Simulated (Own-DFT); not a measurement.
# A change of arrangement and its cost: As24Ga24, 48 atoms

These are calculations, not measurements. They come from Own-DFT, an in-house plane-wave density functional program, since retired, whose code no person has reviewed. Each row is one single-point run on a periodic cell that was not relaxed, without spin or spin-orbit coupling.

Settings of every run: PBE; PseudoDojo norm-conserving scalar-relativistic files; cutoff 42 hartree; 4 x 4 x 2 k mesh centred on Gamma; Fermi-Dirac smearing of 0.1 eV.

Known limits, some of them of some rows only: forces on such cells moved up to 12 meV/angstrom on a denser k mesh; forces on such cells passed a denser k mesh, each cell not checked; stress not checked against mesh or cutoff.

All cells hold the same atoms in the same cell, with vectors in Å (5.653, -5.653, 0.000); (0.000, 5.653, -5.653); (11.307, 11.307, 11.307); where a plane is slipped, the third vector is tilted by the slip. Every atom was moved at random from its ideal site; u is the rms move along one axis. E is the free energy of the cell above the lowest run. The arrangements:

- A: twinned zincblende GaAs
- B: zincblende GaAs, one glide plane slipped by 0.50 of a partial step (1.15 Å)
- C: zincblende GaAs, one glide plane slipped by 0.80 of a partial step (1.85 Å)
- D: zincblende GaAs, one glide plane slipped by 0.90 of a partial step (2.08 Å)

```
arrangement   u (Å)  E (eV)
          A  0.0291   0.000
          A  0.0298   0.033
          A  0.0313   0.233
          A  0.0553   1.624
          A  0.0590   1.481
          A  0.0619   1.653
          B  0.0281   6.362
          B  0.0295   6.332
          B  0.0298   6.687
          B  0.0540   7.681
          B  0.0587   8.346
          B  0.0609   8.778
          C  0.0281   2.298
          C  0.0287   2.555
          C  0.0306   2.525
          C  0.0560   3.942
          C  0.0604   5.318
          C  0.0624   6.115
          D  0.0262   0.720
          D  0.0305   0.843
          D  0.0322   0.835
          D  0.0544   2.385
          D  0.0560   1.857
          D  0.0674   3.969
```

Question: once the cost of the random moves is taken out, how do the arrangements rank?

## Worked answer

Fit E = a + b u², with one b for all and one a for each arrangement, and with residuals divided by u², since the noise grows with the moves. Then b = 750 eV/Å², the scatter at u = 0.04 Å is 0.24 eV, and against A:

- B: 6.43 ± 0.10 eV (higher)
- C: 2.47 ± 0.10 eV (higher)
- D: 0.77 ± 0.10 eV (higher)

These are energies of unrelaxed cells. Relaxing the atoms lowers the strained arrangements most, so the gaps would shrink and small ones could change sign.
